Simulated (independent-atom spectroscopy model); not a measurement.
EuNi₉Ge₄: ion backscattering

Material: EuNi₉Ge₄, density 8.502 g/cm³ (from a DFT-relaxed cell). Simulated ion backscattering from a thin film (Rutherford cross sections with L'Ecuyer screening, mean atomic weights, no energy loss or resonances); ideal resolution, and atoms about as light as the ion give no peak.

Input settings:

```yaml
task: "rbs"
elements: ["Eu", "Ni", "Ge"]
counts: [1, 9, 4]
density: 8.502   # g/cm^3
ion: "He"
ion_energy: 2.0   # MeV
scattering_angle: 160   # deg
```

Conditions: 2 MeV ⁴He ions, scattering angle 160°.

```csv
energy (keV),assignment,relative intensity,kinematic factor,cross section (b/sr)
1534,Ni,100.0,0.7672,1.07
1615,Ge,58.2,0.8073,1.40
1806,Eu,56.2,0.9028,5.39
```

Question: How do the shares of the listed intensity compare with the atomic fractions?

Answer: Ni: 46.6 % of the intensity, 64.3 % of the atoms; Ge: 27.1 % of the intensity, 28.6 % of the atoms; Eu: 26.2 % of the intensity, 7.1 % of the atoms. The Rutherford cross section grows roughly as Z².
